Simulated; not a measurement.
Relaxed-ion elastic tensor of Ti₃AlC (anti-perovskite, space group No. 221) in GPa (Voigt order), the unnamed program at the PBE level (PAW); density 4.16 g/cm³, 14.59 Å³ per atom.

```json
[
 {"": "1", "1": "310", "2": "74.4", "3": "74.4", "4": "0.0", "5": "0.0", "6": "0.0"},
 {"": "2", "1": "74.4", "2": "310", "3": "74.4", "4": "0.0", "5": "0.0", "6": "0.0"},
 {"": "3", "1": "74.4", "2": "74.4", "3": "310", "4": "0.0", "5": "0.0", "6": "0.0"},
 {"": "4", "1": "0.0", "2": "0.0", "3": "0.0", "4": "82.7", "5": "0.0", "6": "0.0"},
 {"": "5", "1": "0.0", "2": "0.0", "3": "0.0", "4": "0.0", "5": "82.7", "6": "0.0"},
 {"": "6", "1": "0.0", "2": "0.0", "3": "0.0", "4": "0.0", "5": "0.0", "6": "82.7"}
]
```

### Question
Is the crystal mechanically stable?

### Answer
Yes: the smallest eigenvalue of C is 82.7 GPa.

### Question
Work out the Voigt, Reuss and Hill averages.

### Answer
K_V = 153, K_R = 153, K_H = 153; G_V = 96.8, G_R = 93.9, G_H = 95.3 GPa.

### Question
Give Young's modulus, Poisson's ratio, Pugh's ratio and the universal anisotropy index.

### Answer
E = 9KG/(3K + G) = 237 GPa; ν = 0.24; K/G = 1.60 (brittle by the Pugh limit of 1.75); A_U = 5G_V/G_R + K_V/K_R − 6 = 0.15.

### Question
Estimate the sound speeds and the Debye temperature.

### Answer
v_l = √((K + 4G/3)/ρ) = 8210 m/s, v_t = √(G/ρ) = 4790 m/s, mean 5310 m/s; Θ = (h/k)(3n/4πV)^(1/3) v_m = 647 K.

### Question
Give the Zener ratio and Young's modulus along [100], [110] and [111].

### Answer
A = 2C44/(C11 − C12) = 0.70; 1/E = S11 − 2(S11 − S12 − S44/2)Γ with Γ = 0, 1/4, 1/3 gives 281, 224, 210 GPa.

### Question
Solve the Christoffel equation for the three sound speeds along [100], [110], [111].

### Answer
Eigenvalues of C_ijkl n_j n_l equal ρv². In km/s, slowest first: [100] 4.46, 4.46, 8.64; [110] 4.46, 5.32, 8.13; [111] 5.05, 5.05, 7.96.

Space group Pm-3m (anti-perovskite). The workflow started from a Materials Project entry (that database holds measured and hypothetical structures alike); the Crystallography Open Database copy checked does not list it. Its standing as an ambient phase is unchecked. Symmetry was held in the PBE relaxation; of distortions, only those at the zone centre were tested. The run is not spin-polarised. As this level gives no gap, shear constants depend on the k-mesh and smearing (Fermi–Dirac, 0.1 eV here).

Potentials: the later of the program's two PAW sets.
